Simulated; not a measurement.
## ThAs in the rocksalt structure

Level of theory: DFT, PBEsol, scalar-relativistic, no spin polarisation; plane waves to 420 eV with PAW datasets, Γ-centred 10×10×10 mesh, 0.05 eV Gaussian smearing. The datasets are the program's generated set soft_2.

```
Th As
1.0
     0.00000    2.97186    2.97186
     2.97186    0.00000    2.97186
     2.97186    2.97186    0.00000
Th As
1 1
Direct
  0.50000 0.50000 0.50000
  0.00000 0.00000 0.00000
```

The start was a prototype's sites filled with these elements; the Crystallography Open Database holds the compound in this structure.

The cell is relaxed to zero pressure at this level.

The cell has space group Fm-3m (read at 0.01 Å). In it the stress is 0.02, 0.02, 0.02, 0.00, 0.00, 0.00 GPa and the largest force component 0.000 eV/Å. Each change below starts from this cell, without further relaxation. Stress is in GPa, positive in compression, in the order xx, yy, zz, yz, xz, xy; energies are counted from the cell above and are free energies with the smearing's entropy, which match forces and stress in a metal.

Q: What happens when atom 2 (As) is moved by 0.02 Å along y?

A: The energy changes by 1.6 meV per cell, and the force on it along the shift is -0.162 eV/Å (−F/u = 8.11 eV/Å²). Stress: 0.02, 0.07, 0.02, 0.00, 0.00, 0.00.
```tsv
atom	Fx (eV/Å)	Fy	Fz
Th1	0.000	0.162	0.000
As2	0.000	-0.162	0.000
```
In a harmonic crystal the energy would rise by −½F·u = ½ × 8.11 × 0.02² eV = 1.6 meV, which matches.

Q: What stress follows from an engineering strain of -1 % in xy, atoms carried along?

A: 0.03, 0.03, 0.01, 0.00, 0.00, 0.23 GPa; the energy changes by 0.4 meV per cell.
The change of the stress over the strain gives a clamped-atom stiffness of about 23 GPa for this component.

For elements this heavy, spin–orbit coupling would shift levels and gaps; it isn't included here. The cell is a metal with an odd number of electrons, and spin polarisation wasn't tried.

Cost: 3 timed runs behind this (PBEsol single point; inputs of 2 atoms) needed 2.4 to 2.9 s of wall time each, on 4 threads (processor not recorded). The program was a development build.
